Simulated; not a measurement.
Problem. Each is relaxed and computed with DFT-r²SCAN with PAW potentials. Which is the only one with a gap?
A. GaAs, P6_222 (Ga on 3d, As on 3c)
B. Ga2O3, C2/m (Pearson symbol mS20)
C. Ti10Ga3Sb3, P-62m (Pearson symbol hP16)
D. CoGe, C2/m (Pearson symbol mS16)

Solution. B, Ga2O3, C2/m (Pearson symbol mS20). Ga2O3: gap 3.03 eV (indirect); Ti10Ga3Sb3: metal; GaAs: metal; CoGe: metal. Typed or built starts, not in the databases checked: GaAs, P6_222 (Ga on 3d, As on 3c). Not the usual ambient phase: GaAs, P6_222 (Ga on 3d, As on 3c). Standing as an ambient phase not checked: Ti10Ga3Sb3, P-62m (Pearson symbol hP16); CoGe, C2/m (Pearson symbol mS16). Perhaps ordered models of mixed-site phases: Ti10Ga3Sb3, P-62m (Pearson symbol hP16). All cells were relaxed under the symmetry of their starts (and spin orders); stability against distortions was not tested throughout. Rows with no word on spin ran without spin polarisation. Spin–orbit coupling is left out wherever it is not named.

Potentials: the earlier of the program's two PAW sets. The files were generated under PBE; for other functionals the program regenerates the frozen cores, and for LDA and PBEsol the local potential too.
